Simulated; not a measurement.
NbO₂:
```cif
data_Nb2O4
_chemical_formula_sum 'Nb2 O4'
_space_group_name_H-M_alt 'P 1'
_space_group_IT_number 1
_cell_length_a 4.92622
_cell_length_b 4.92622
_cell_length_c 2.88096
_cell_angle_alpha 90.000
_cell_angle_beta 90.000
_cell_angle_gamma 90.000
loop_
_space_group_symop_operation_xyz
  'x, y, z'
loop_
_atom_site_label
_atom_site_type_symbol
_atom_site_fract_x
_atom_site_fract_y
_atom_site_fract_z
_atom_site_occupancy
Nb1 Nb 0.50000 0.50000 0.50000 1
Nb2 Nb 0.00000 0.00000 0.00000 1
O1 O 0.71136 0.71136 0.00000 1
O2 O 0.28864 0.28864 0.00000 1
O3 O 0.78864 0.21136 0.50000 1
O4 O 0.21136 0.78864 0.50000 1
```

Relaxed with PBEsol (plane waves, PAW). Indices refer to the conventional cell of P4_2/mnm, a = b = 4.926 Å, c = 2.881 Å, α = β = γ = 90.00°.

Question: Simulate the powder diffraction pattern (Cu Kα, λ = 1.54184 Å; lines above 1 %) up to 2θ = 90°.

Answer: Simulated powder pattern, Cu Kα, λ = 1.54184 Å (kinematic, ideal powder, no thermal factors, no anomalous dispersion; the 30 strongest lines at most, above 1 %, up to 2θ = 90°):

| 2θ (°) | d (Å) | I/Imax (%) | hkl |
|---|---|---|---|
| 25.57 | 3.483 | 100 | (110) |
| 36.12 | 2.487 | 64 | (101) |
| 36.48 | 2.463 | 18 | (200) |
| 40.64 | 2.220 | 5.4 | (111) |
| 40.97 | 2.203 | 1.2 | (210) |
| 52.27 | 1.750 | 58 | (211) |
| 52.54 | 1.742 | 19 | (220) |
| 59.32 | 1.558 | 16 | (310) |
| 64.71 | 1.440 | 5.4 | (002) |
| 65.42 | 1.427 | 18 | (301) |
| 70.78 | 1.331 | 10 | (112) |
| 76.63 | 1.243 | 5.0 | (202) |
| 77.29 | 1.234 | 12 | (321) |
| 77.51 | 1.232 | 5.2 | (400) |
| 83.20 | 1.161 | 4.1 | (330) |
| 87.98 | 1.110 | 8.4 | (222) |
| 88.62 | 1.104 | 11 | (411) |
| 88.83 | 1.102 | 4.6 | (420) |

Its axis ratio c/a = 0.58 departs by over 6 % from that of the usual cell of this phase: another minimum, or an error of the functional. Symmetry was held in the PBEsol relaxation; its stability against distortions is not shown here. The run is not spin-polarised.

Potentials: the later of the program's two PAW sets.
